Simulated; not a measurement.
Total density of states per atom from the unnamed program at the PBE level (PAW), in 0.25 eV bins, energy from the Fermi level:

(E (eV), states/eV/atom): (-7.85, 0.00); (-7.60, 0.00); (-7.35, 0.00); (-7.10, 0.00); (-6.85, 0.00); (-6.60, 0.00); (-6.35, 0.00); (-6.10, 0.00); (-5.85, 0.00); (-5.60, 0.00); (-5.35, 0.00); (-5.10, 0.14); (-4.85, 0.28); (-4.60, 0.30); (-4.35, 0.43); (-4.10, 0.47); (-3.85, 0.30); (-3.60, 0.35); (-3.35, 0.75); (-3.10, 1.00); (-2.85, 0.52); (-2.60, 0.41); (-2.35, 0.47); (-2.10, 0.73); (-1.85, 1.62); (-1.60, 1.63); (-1.35, 1.64); (-1.10, 0.64); (-0.85, 0.26); (-0.60, 0.27); (-0.35, 0.29); (-0.10, 0.37); (0.15, 0.37); (0.40, 0.43); (0.65, 0.50); (0.90, 0.56); (1.15, 0.51); (1.40, 0.40); (1.65, 0.34); (1.90, 0.45); (2.15, 0.67); (2.40, 0.63); (2.65, 0.87); (2.90, 0.91); (3.15, 0.73); (3.40, 1.30); (3.65, 1.75)

### Question
Which of these materials gives this?
A) Mo2CTe2, M2XT2 MXene (hcp sites)-type layer
B) Sc2H2NO2, M2XT2 MXene (fcc sites)-type layer
C) Sc2CTe2, M2XT2 MXene (fcc sites)-type layer
D) Ti2NS2, M2XT2 MXene (fcc sites)-type layer

### Answer
C, Sc2CTe2, M2XT2 MXene (fcc sites)-type layer

Space group P-3m1 (M2XT2 MXene (fcc sites)-type). The layer was typed in or built on a layer type; whether it exists free-standing was not checked. The PBE relaxation kept the symmetry of its start; its stability against distortions is not shown here. The run is not spin-polarised. Scalar-relativistic: spin–orbit coupling is off unless named, which matters more the heavier the elements.

Potentials: the later of the program's two PAW sets.
